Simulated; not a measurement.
Input file for the program:

Input:
```yaml
crystal:
  lattice:
    - [3.5758722034, 0.0, 0.0]
    - [0.0, 3.5758722034, 0.0]
    - [0.0, 0.0, 6.3217474811]
  atoms:
    - { symbol: Mn, position: [0.0, 0.0, 0.1488968435] }
    - { symbol: Mn, position: [0.5, 0.5, 0.8511031558] }
    - { symbol: Cu, position: [0.0, 0.5, 0.5000000003] }
    - { symbol: Cu, position: [0.5, 0.0, 0.5000000003] }
    - { symbol: As, position: [0.0, 0.0, 0.7757157953] }
    - { symbol: As, position: [0.5, 0.5, 0.2242842048] }
kpoints:
  mp_grid: { grid: [11, 11, 7] }
  band_path:
    path:
      - [[0.0, 0.0, 0.0], [0.0, 0.5, 0.0], [0.5, 0.5, 0.0], [0.0, 0.0, 0.0], [0.0, 0.0, 0.5], [0.0, 0.5, 0.5], [0.5, 0.5, 0.5], [0.0, 0.0, 0.5]]  # Γ-X-M-Γ-Z-R-A-Z
      - [[0.0, 0.5, 0.0], [0.0, 0.5, 0.5]]  # X-R
      - [[0.5, 0.5, 0.0], [0.5, 0.5, 0.5]]  # M-A
    npoints: 12
basis: { xc_grid: 2 }
hamiltonian:
  xc: pbesol
  pseudopotentials: { kind: paw }
magnetization: { spin_polarized: true }
scf:
  n_extra_bands: 16
  convergence: { dr2_threshold: 0.0000000001 }
  occupations: { method: gaussian, width: 0.05 }
checkpoint: { write: metal.run }
output:
  forces: true
  stress: true
  eigenvalues: true
  cutoff_correction: 700 eV
  dos:
    e_range: [-15.0, 12.0]
    de: 0.05
    nscf_kmesh: { grid: [17, 17, 10] }
    projected: { site_lists: { cell: [As, Cu, Mn] } }
```

Output (shortened):

```
Pseudopotential: Mn, paw, valence charge 15
Pseudopotential: Cu, paw, valence charge 19
Pseudopotential: As, paw, valence charge 15
Functional definition: PBEsol
Crystal: 6 atoms, lattice volume = 80.835 Å³
Basis set: ecut = 420 eV, 1561 PW (Γ), exchange–correlation on 48×48×90 points (8 copies of the dense FFT grid, shifted against one another)
Bands: 65, of which v1, the nominal top of the filled ones, is band 49 counted from 1 (48 counted from 0)
Symmetry: 8 space group operations
Space group: P4mm (ITA 99), of the structure as read, at distance tolerance 4.3e-5 Å
k-points: 84 of 847 (time reversal used)
Starting magnetic order: antiferromagnet; an inversion exchanges its spin sublattices: spin-degenerate at every k-point
SCF iter   1: F=—  HF=-30542.891590 eV  |F-HF|=—  |Δ(HF+E_count)|=         —  Δρ=1.22e-1 (↑1.22e-1 ↓1.22e-1)  dr2=4.23e1  dr2_m=8.04e-2  M=0.000 μB ∫|m|=6.580 μB  β_m=0.30  ethr=3.10e-3  ⟨swp⟩=4.9  Hψ=35422  notcnv=0  defer=174
Mixer restart at iter 1: flushing history
preconditioner: auto → Kerker (q_TF=auto, 2.817 Å⁻¹)
spin=Collinear: Kerker preconditioning applied to the charge; magnetization (m = ρ↑ − ρ↓) channel mixes plain (no charge-response kernel on spin).
SCF iter   2: F=—  HF=-30541.734286 eV  |F-HF|=—  |Δ(HF+E_count)|=    1.16e0  Δρ=3.07e-2 (↑3.07e-2 ↓3.07e-2)  dr2=9.81e-1  dr2_m=1.08e-1  M= 0.000 μB ∫|m|=6.801 μB  β_m=0.28  ethr=3.10e-3  ⟨swp⟩=3.0  Hψ=25160  notcnv=0  defer=1562
SCF iter   3: F=—  HF=-30540.948355 eV  |F-HF|=—  |Δ(HF+E_count)|=   7.86e-1  Δρ=1.96e-2 (↑1.96e-2 ↓1.96e-2)  dr2=1.88e0  dr2_m=6.66e-2  M= 0.000 μB ∫|m|=6.771 μB  β_m=0.40  ethr=1.00e-3  ⟨swp⟩=2.6  Hψ=22144  notcnv=0  defer=1578
SCF iter   4: F=—  HF=-30541.351886 eV  |F-HF|=—  |Δ(HF+E_count)|=   4.04e-1  Δρ=1.18e-2 (↑1.18e-2 ↓1.18e-2)  dr2=1.03e0  dr2_m=5.59e-3  M=0.000 μB ∫|m|=6.671 μB  β_m=0.46  ethr=1.00e-3  ⟨swp⟩=2.3  Hψ=14537  notcnv=0  defer=1578
SCF iter   5: F=—  HF=-30541.422848 eV  |F-HF|=—  |Δ(HF+E_count)|=   7.10e-2  Δρ=5.89e-3 (↑5.89e-3 ↓5.89e-3)  dr2=3.61e-1  dr2_m=3.76e-3  M=0.000 μB ∫|m|=6.631 μB  β_m=0.63  ethr=1.00e-3  ⟨swp⟩=2.0  Hψ=13712  notcnv=0  defer=1562
SCF iter   6: F=—  HF=-30541.388274 eV  |F-HF|=—  |Δ(HF+E_count)|=   3.46e-2  Δρ=5.56e-3 (↑5.56e-3 ↓5.56e-3)  dr2=7.53e-2  dr2_m=3.39e-4  M=0.000 μB ∫|m|=6.601 μB  β_m=0.67  ethr=3.68e-4  ⟨swp⟩=2.1  Hψ=14758  notcnv=0  defer=1562
SCF iter   7: F=—  HF=-30541.401721 eV  |F-HF|=—  |Δ(HF+E_count)|=   1.34e-2  Δρ=2.19e-3 (↑2.19e-3 ↓2.19e-3)  dr2=7.53e-3  dr2_m=1.21e-3  M=0.000 μB ∫|m|=6.651 μB  β_m=0.84  ethr=7.69e-5  ⟨swp⟩=2.2  Hψ=14749  notcnv=0  defer=1526
SCF iter   8: F=—  HF=-30541.402969 eV  |F-HF|=—  |Δ(HF+E_count)|=   1.25e-3  Δρ=2.76e-4 (↑2.76e-4 ↓2.73e-4)  dr2=2.82e-4  dr2_m=2.79e-5  M=0.000 μB ∫|m|=6.674 μB  β_m=0.79  ethr=7.68e-6  ⟨swp⟩=2.0  Hψ=14807  notcnv=0  defer=1526
SCF iter  18: F=-30541.402924 eV  HF=-30541.402924 eV  |F-HF|=2.55e-11  |Δ(HF+E_count)|=  7.28e-12  Δρ=7.53e-8 (↑6.61e-8 ↓7.53e-8)  dr2=1.59e-11  dr2_m=4.98e-13  M= 0.000 μB ∫|m|=6.681 μB  ethr=1.00e-12  ⟨swp⟩=8.8  Hψ=50660  notcnv=0
SCF 1 converged in 18 iterations: F = -30541.402924 eV  dr2 = 1.59e-11
NSCF: frozen V_eff on 111 k-points
NSCF: frozen V_eff on 270 k-points
SCF converged after 18 iterations
Magnetization:  0.0000 μB (49.0000 up, 49.0000 down)
Absolute magnetization: 6.7418 μB (∫|ρ↑−ρ↓|, with the PAW one-centre terms)
Spin contamination: 3.1884 ħ² per cell (⟨S²⟩ above its minimum at these occupations)
Per-site moments (μB) at R_I (Å): [(2.924327314072272, 0.9731519949742007), (-2.9243274992426125, 0.9731519970603775), (-5.59565321018006e-9, 1.0299939264980877), (-5.595652790030595e-9, 1.0299939264980877), (0.005240507663306026, 0.9731519949742007), …
Free energy (F): -30541.402924 eV
Harris-Foulkes:  -30541.402924 eV  (|F-HF|=2.55e-11)
Internal energy: -30541.400220 eV  (E = F + TS)
E sigma→0 (E₀):  -30541.401572 eV
Entropy (-TS):   -0.002705 eV (-0.451 meV/atom)
Estimated correction to a cutoff of 700 eV: -0.013664 eV
Fermi energy:    16.892575 eV
--- Per-component energies (eV) ---
  E_band       = -1465.212995
  E_kinetic    = 1424.857981
  E_local      = -15493.135347  (includes V_loc(G=0)·N_el)
  E_nonlocal   = -48.894478
  E_hartree    = 7195.838364
  E_xc         = -563.073572
  E_vxc        = -682.158413  (∫ρ·V_xc dr)
  E_paw        = -9394.625279  (= ΣΔE_a)
  E_vpaw       = -1057.560009  (= ΣTr[D̂ρ^β])
  E_aug_tail   = 0.000534  (compensation charges beyond the density's cutoff)
  E_ewald      = -13665.052984
  E_core_change = 2.684562  (= ΣΔE_core)
  E_smearing   = -0.002705  (= −TS)
  E_closure    = 0.000000  (closes the sum)
  Σ components = -30541.402924   (vs F -30541.402924, Δ=0.00e0)
  [band-id]    e_kinetic+e_local+e_nonlocal+2·e_hartree+e_vxc+e_vpaw+e_augmentation_tail = -1465.213005   (vs E_band -1465.212995, Δ=-1.05e-5)
--- Forces (eV/Å), atoms counted from 1 ---
  atom   1  Mn     0.00000000     0.00000000    -0.00255239
  atom   2  Mn     0.00000000     0.00000000     0.00255255
  atom   3  Cu     0.00000000     0.00000000    -0.00000024
  atom   4  Cu     0.00000000     0.00000000    -0.00000024
  atom   5  As     0.00000000     0.00000000    -0.00256655
  atom   6  As     0.00000000     0.00000000     0.00256708
  max |Σ_I F_I| component: 2.20e-7 eV/Å
--- Stress (GPa, compression-positive) ---
        0.031099       0.000000       0.000000
        0.000000       0.031099       0.000000
        0.000000       0.000000      -0.042101
  P = ⅓ Tr σ = 0.0067 GPa (0.067 kbar)
--- Band table (eV; the first three rows and the last of 168) ---
  k-point 0 ↑: bands = ["-96.2919", "-96.2810", "-63.7719", "-60.5075", "-53.8448", "-53.8448", "-53.8360", "-53.8241", "-53.7845", "-53.7845", "-32.7186", "-32.7186", "-32.5737", "-29.5093", "-29.4473", "-29.4473", "-19.3423", "-19.3307", "-19.3297", …
  k-point 1 ↑: bands = ["-96.2919", "-96.2810", "-63.7719", "-60.5075", "-53.8448", "-53.8448", "-53.8360", "-53.8241", "-53.7845", "-53.7845", "-32.7186", "-32.7186", "-32.5737", "-29.5093", "-29.4473", "-29.4473", "-19.3423", "-19.3307", "-19.3296", …
  k-point 2 ↑: bands = ["-96.2919", "-96.2810", "-63.7719", "-60.5075", "-53.8448", "-53.8448", "-53.8360", "-53.8241", "-53.7845", "-53.7845", "-32.7186", "-32.7186", "-32.5737", "-29.5093", "-29.4473", "-29.4473", "-19.3423", "-19.3307", "-19.3296", …
  k-point 83 ↓: bands = ["-96.2865", "-96.2863", "-63.7713", "-60.5068", "-53.8553", "-53.8449", "-53.8300", "-53.8298", "-53.7857", "-53.7753", "-32.7251", "-32.7251", "-32.5725", "-29.5079", "-29.4554", "-29.4554", "-19.3395", "-19.3324", "-19.3286", …
```

Cost: about 5 core-minutes (a rough figure) on shared cores.

Space group P4/nmm. The first step of the workflow began from a Materials Project structure, measured or hypothetical; the Crystallography Open Database copy checked does not list it. Whether it is the stable phase at ambient conditions was not checked. Symmetry was held in the PBEsol relaxation, as lowered by the spin order; its stability against distortions is not shown here. The run started spin-polarised, from site moments not shown in the input. Final magnetic state: antiferromagnetic, chosen from 5 collinear starts compared on coarse meshes (ties went to the first, and starts can fall back to one state), not a proven ground state. Point labels and valley counts follow the cell and symmetry of the run, lower than the named group. Spin–orbit coupling is left out wherever it is not named.

Potentials: the later of the program's two PAW sets.

The program is a plane-wave DFT code.
